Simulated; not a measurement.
TiPbO₃ (cubic perovskite)

```
CELL_PARAMETERS angstrom
      3.91951     0.00000     0.00000
      0.00000     3.91951     0.00000
      0.00000     0.00000     3.91951
ATOMIC_POSITIONS crystal
  Pb 0.00000 0.00000 0.00000
  Ti 0.50000 0.50000 0.50000
  O  0.00000 0.50000 0.50000
  O  0.50000 0.50000 0.00000
  O  0.50000 0.00000 0.50000
```

The relaxed cell is deformed in two ways at once: its volume V is scaled, and at that volume it is stretched along z (the c axis of the conventional cell) so that c/a changes. Fractional atomic positions are held.

All values below come from PBEsol (plane waves to 420 eV, PAW, scalar-relativistic). k mesh 9×9×9 (Γ-centred), Fermi-Dirac smearing 0.05 eV. The energy includes the smearing's −TS. Spin-orbit coupling is left out, though Pb is heavy. The PAW data are the program's earlier set. This is a high-temperature form of TiPbO3. TiPbO3 is run without spin polarisation. TiPbO3 was relaxed with its symmetry unable to fall.

Changes of ΔE (kJ/mol of atoms) from the point V/V₀ = 1.000, (c/a)/(c/a)₀ = 1.000 when one coordinate moves alone (two changes are said to add if the coupling is within 5 % of the smaller one, nearly so within 20 %):

```
point                               change
----------------------------------  ------
V/V₀ = 1.000, (c/a)/(c/a)₀ = 0.960   0.813
V/V₀ = 1.000, (c/a)/(c/a)₀ = 0.973   0.351
V/V₀ = 1.000, (c/a)/(c/a)₀ = 0.987   0.085
V/V₀ = 0.960, (c/a)/(c/a)₀ = 1.000   1.193
V/V₀ = 0.973, (c/a)/(c/a)₀ = 1.000   0.519
V/V₀ = 0.987, (c/a)/(c/a)₀ = 1.000   0.128
V/V₀ = 1.013, (c/a)/(c/a)₀ = 1.000   0.122
V/V₀ = 1.027, (c/a)/(c/a)₀ = 1.000   0.469
V/V₀ = 1.040, (c/a)/(c/a)₀ = 1.000   1.028
V/V₀ = 1.000, (c/a)/(c/a)₀ = 1.013   0.081
V/V₀ = 1.000, (c/a)/(c/a)₀ = 1.027   0.313
V/V₀ = 1.000, (c/a)/(c/a)₀ = 1.040   0.687
```

Problem. Do the two effects add at V/V₀ = 0.960, (c/a)/(c/a)₀ = 0.960? Give the computed change.

Solution. The sum of the single changes is 1.193 + (0.813) = 2.006; the calculation gives 2.145, so the coupling contributes 0.139 (under 20 % of the smaller single change, nearly additive).

(Under strain, the slope of the energy per volume gives the stress and its curvature an elastic modulus.)
